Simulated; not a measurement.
Input and command of a plane-wave DFT calculation:

```yaml
crystal:
  lattice:
    - [3.0060185208, 0.0, 0.0]
    - [0.0, 3.0060185208, 0.0]
    - [0.0, 0.0, 6.0105975407]
  atoms:
    - { symbol: Mn, position: [0.0, 0.0, 0.0], spin: 4.32 }
    - { symbol: C, position: [0.5, 0.5, 0.5] }
    - { symbol: O, position: [0.5, 0.5, 0.0] }
    - { symbol: O, position: [0.5, 0.0, 0.5] }
    - { symbol: O, position: [0.0, 0.5, 0.5] }
basis:
  ecutwfc: 420
kpoints:
  mp_grid: { grid: [12, 12, 6] }
hamiltonian:
  xc: pbe
scf:
  occupations: { method: gaussian, width: 0.1 }
output:
  forces: true
  stress: true
  eigenvalues: true
  populations: true
magnetization:
  spin_polarized: true
relax:
  adjacent_minimum: "off"
  f_tol: 0.01
  max_steps: 80
  cell: { stress_tol: 0.05 }
```

```bash
dft run input.yaml --threads 1 --pin off --max-ram 2560MiB --backend cpu --events-out ev --progress --plain --runs-dir out
```

Processor: Arm Neoverse V1, 1 thread, on a host shared with other jobs.

Problem. Estimate time, memory and problem size.

Solution. About 3.3 min on 1 thread of Arm Neoverse V1, on a shared host, peak memory 0.52 GiB. It solves 26 bands at 112 k points (the mesh reduced by symmetry) with about 1041 plane waves (on the last cell), in 83 SCF iterations over 9 ionic steps.
